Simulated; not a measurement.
K$_{2}$Se:
```xyz
3
Lattice="0.0000 3.8732 3.8732 3.8732 0.0000 3.8732 3.8732 3.8732 0.0000" Properties=species:S:1:pos:R:3 pbc="T T T"
K      1.9366     1.9366     1.9366
K      5.8099     5.8099     5.8099
Se     0.0000     0.0000     0.0000
```

Relaxed with PBE. Special points in fractions of this cell's reciprocal vectors: Γ (0.000, 0.000, 0.000); X (0.500, 0.000, 0.500); U (0.625, 0.250, 0.625); K (0.375, 0.375, 0.750); L (0.500, 0.500, 0.500); W (0.500, 0.250, 0.750).

Question: List the band energies nearest the valence-band maximum at these points for DFT-PBE with PAW potentials.

Answer: In eV from the valence-band maximum; about four levels below and three above (degenerate sets whole), none deeper than 8.9 eV; points with the same levels are listed once.

```
k              below                above
-  -----------------  -------------------
Γ  -0.11 -0.11 -0.11       2.09 5.31 5.31
X    -0.73 0.00 0.00       3.37 4.90 6.37
U   -0.54 -0.22 0.00       3.62 5.09 6.02
L  -0.64 -0.02 -0.02  4.41 4.65 5.50 5.50
W  -0.38 -0.38 -0.02       3.61 5.47 5.47
```

Space group Fm-3m (anti-fluorite). The workflow started from an entry of the Crystallography Open Database (COD). Whether it is the stable phase at ambient conditions was not checked. The PBE relaxation kept the symmetry of its start; whether a distortion lowers the energy is not shown. Spin–orbit coupling is left out wherever it is not named.

Potentials: the later of the program's two PAW sets.
